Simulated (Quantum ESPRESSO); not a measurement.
Field gradients of Ba₂CaTeO₆ from a PBE PAW density (pw.x of a modified build of Quantum ESPRESSO, JTH datasets) with the all-electron reconstruction of Petrilli and co-workers, 22.5 Ha, k-mesh 5×5×5 through Γ:

```yaml
crystal:
  lattice:
    - [0.00000, 4.25432, 4.25432]
    - [4.25432, 0.00000, 4.25432]
    - [4.25432, 4.25432, 0.00000]
  atoms:
    - { symbol: Ba, position: [0.75000, 0.75000, 0.75000] }
    - { symbol: Ba, position: [0.25000, 0.25000, 0.25000] }
    - { symbol: Ca, position: [0.00000, 0.00000, 0.00000] }
    - { symbol: Te, position: [0.50000, 0.50000, 0.50000] }
    - { symbol: O, position: [0.72993, 0.27007, 0.72993] }
    - { symbol: O, position: [0.27007, 0.72993, 0.27007] }
    - { symbol: O, position: [0.72993, 0.27007, 0.27007] }
    - { symbol: O, position: [0.27007, 0.72993, 0.72993] }
    - { symbol: O, position: [0.72993, 0.72993, 0.27007] }
    - { symbol: O, position: [0.27007, 0.27007, 0.72993] }
```
Geometry: a computed entry of the Materials Project; it was not checked against measured cells. It is Ba2CaTeO6 in Fm-3m; whether this form has been observed was not checked. Stability against distortions was not tested. Forces on the atoms reach 0.99 eV/Å at this level.

Vzz is the sum of three terms, each taken along its main axis: the smooth valence density, the ions (nucleus and frozen core) with the augmentation charges of all other spheres, and the all-electron minus smooth density in the atom's own sphere. The split hangs on the datasets.  Cores are frozen. Against all-electron runs on small test molecules, this scheme's |Vzz| missed by −2 to +6 % on O.

```
site                         smooth valence density  ions and other spheres  own sphere  Vzz (a.u.)
---------------------------  ----------------------  ----------------------  ----------  ----------
O (atoms 5, 6, 7, 8, 9, 10)                  -0.052                   0.343           …           …
```

Task: Fill in the missing entries.

Result: 
- O (atoms 5, 6, 7, 8, 9, 10), own sphere: 0.850
- O (atoms 5, 6, 7, 8, 9, 10), Vzz (a.u.): 1.140
